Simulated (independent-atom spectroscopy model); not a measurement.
X-ray reflectivity of SiO₂ / MgO

Model calculation of the specular X-ray reflectivity by Parratt recursion with Névot-Croce roughness and Henke factors; no beam divergence or background; θ is the grazing angle of incidence, not 2θ. Photon energy 8047.8 eV; layers from the top.

```
layer  density (g/cm³)  thickness (nm)  roughness of its top (nm)
 SiO₂             1.91            3.31                       0.18
  MgO             3.58       substrate                        0.5
```

```
θ (°)  log₁₀ R
  0.1     0.00
 0.15    -0.01
  0.2    -0.01
 0.25    -0.02
  0.3    -0.83
 0.35    -1.47
  0.4    -1.93
 0.45    -2.35
  0.5    -2.77
 0.55    -3.21
  0.6    -3.74
 0.65    -4.43
  0.7    -4.99
 0.75    -4.53
  0.8    -4.20
 0.85    -4.03
  0.9    -3.93
 0.95    -3.87
    1    -3.85
 1.05    -3.85
  1.1    -3.87
 1.15    -3.90
  1.2    -3.95
 1.25    -4.00
  1.3    -4.07
 1.35    -4.14
  1.4    -4.23
 1.45    -4.32
  1.5    -4.42
 1.55    -4.54
  1.6    -4.66
 1.65    -4.79
  1.7    -4.93
 1.75    -5.08
  1.8    -5.24
 1.85    -5.39
  1.9    -5.53
 1.95    -5.63
    2    -5.69
 2.05    -5.71
```

The reflectivity stays below one half from 0.3° on. Away from its ends the grid shows 1 minimum deeper than 0.02 in log₁₀ R, and log₁₀ R is -5.7 at 2.05°.
